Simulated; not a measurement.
The relaxed structure here is a generated cell of ZrC: the first start was made by placing the elements on the sites of a structure type, and the end was not matched to a known phase here, so it may be hypothetical. Known forms of ZrC include space group No. 225.

One starting cell of ZrC (a generated cell, ZrC built in the AFLOW prototype AB_tI8_141_a_b ("40", as in NbP)) was relaxed twice with the program (plane waves, PAW, scalar-relativistic): with PBEsol at 420 eV and with PBE at 420 eV. The PBEsol result:

```xyz
4
Lattice="-1.6066 1.6066 5.5333 1.6066 -1.6066 5.5333 1.6066 1.6066 -5.5333" Properties=species:S:1:pos:R:3 pbc="T T T"
Zr     0.0000     1.6066     2.7667
Zr     0.0000     0.0000     0.0000
C      0.0000     0.0000     5.5333
C      1.6066     0.0000     2.7667
```

```
quantity                           PBEsol      PBE
--------------------------------  -------  -------
space group                       I4₁/amd  I4₁/amd
volume (Å³/atom)                    14.28      ___
a (Å)                               3.213      ___
c (Å)                              11.067      ___
gap (eV, no spin-orbit coupling)     0.00      ___
```

Question: What does PBE give for the same quantities?

Answer: 
- volume (Å³/atom), PBE: 14.90
- a (Å), PBE: 3.232
- c (Å), PBE: 11.409
- gap (eV, no spin-orbit coupling), PBE: 0.00

Both levels end in the same structure; PBE's volume is 4.3 % larger. Neither column is exact.

No spin polarisation in the result.

The run could not lower the symmetry of its start; a shaken copy of this end point relaxes with PBEsol to Fm-3m (No. 225), 1.03 eV/atom lower.

The program is a code for electronic structure.
